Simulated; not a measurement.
**Convergence test, TeAs**

These are results of an electronic-structure code, DFT PBEsol, scalar-relativistic, plane waves, PAW, not measurements.

```xyz
2
Lattice="-0.0543 2.9291 2.9167 2.9274 -0.0540 2.9164 2.9494 2.9508 -0.0760" Properties=species:S:1:pos:R:3 pbc="T T T"
Te    2.9139    2.9536    2.8702
As   -0.0102   -0.0510    0.0222
```

- Γ-centred k-mesh: 8×8×8
- occupation rule: Gaussian smearing, 0.1 eV
- spin treatment: unpolarised
- valence charge of the PAW sets: Te 16, As 15

The atoms are held and the plane-wave cutoff is swept. Energies are extrapolated to zero smearing and count from the reference run, 600 eV. The cell was strained and its atoms displaced at random, so that forces don't vanish. Spin–orbit coupling is left out. Pressure is positive in compression and holds a correction for the finite cutoff (Pulay stress).

Times are rough; the reference took 31 s on 1 thread of Oxide Virtual Turin-like Processor (Zen 5) (shared host), peak memory 0.73 GiB.

Task: Tried: 200, 250, 300, 350, 420, 600 eV. From which plane-wave cutoff on does the energy per atom stay within 100, 10 and 1 meV of the reference?

Result: 300 for 100 meV, 350 for 10 meV, none but the reference for 1 meV. The reference itself isn't shown to be converged. At 350 eV, where the energy is within 10 meV, force components already agree to within 0.001 eV/Å, where the largest force is 0.351 eV/Å.

```
cutoff (eV)  ΔE (meV/atom) P (GPa) largest change of a force component (eV/Å) plane waves at Γ  wall time (s)
        200           6093    -6.07                                       0.228               331            7.5
        250            749    -2.10                                       0.006               485             12
        300           59.1    -2.24                                       0.009               603            7.7
        350           3.89    -2.27                                       0.001               757             12
        420           1.04    -2.28                                       0.000               999             20
        600           0.00    -2.28                                       0.000              1759             31
```